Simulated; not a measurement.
## SnSe, one structure, two calculations

Cell: a structure deposited in the COD, ions relaxed with PBE at fixed cell.

Space group Pnma (No. 62); a = 11.4200, b = 4.1900, c = 4.4600 Å.

| site | Wyckoff | site symmetry | x | y | z |
| --- | --- | --- | --- | --- | --- |
| Sn | 4c | .m. | 0.1178 | 0.2500 | 0.1028 |
| Se | 4c | .m. | 0.3579 | 0.2500 | 0.0207 |

One atom of each set is listed.

First run. All values are calculated (DFT, PBE, plane waves and PAW, scalar-relativistic, 420 eV cutoff, Γ-centred 3×7×6 k-points, Fermi–Dirac smearing 0.02 eV), not measured.

| site | V_zz (10²¹ V/m²) | η |
| --- | --- | --- |
| Sn | -9.45 | 0.24 |
| Se | -5.18 | 0.03 |

Second run. The same atoms and settings, except that the functional is r2SCAN and the cutoff is 500 eV.

Q: What does the second run give?

A: 

| site | V_zz | η | change of V_zz |
| --- | --- | --- | --- |
| Sn | -10.65 | 0.23 | -1.20 |
| Se | -5.63 | 0.05 | -0.45 |

The largest change of V_zz is on Sn, from -9.45 to -10.65. In per cent, |V_zz| changes by +13 on Sn, +9 on Se (all sites that start above 0.5). Isomer shifts (Sn against SnO₂, from the density at the nucleus and a line fitted to measured compounds for each functional; the lines scatter by about 0.1 mm/s, so smaller changes between functionals mean little): Sn 3.32 → 3.36 mm/s.

Without spin–orbit coupling (the program notes it for Sn) the gradients can shift by some per cent, and by up to a factor of two, as the program warns.
For the second run: With these PAW files V_zz is typically within 2 to 3 % of all-electron values, but misses above 10 % occur on Sn.

Timing: of two timed runs behind this (inputs of 8 atoms), the shorter took 1.8 min of wall time and the longer 2.6 min, on one thread of Arm Neoverse V1. Launch command: `dft run input.yaml --threads 1 --pin off --max-ram 3072MiB --backend cpu --events-out ev --progress --plain --runs-dir out`. The hosts were shared, so the times are rough. The program was a development build.
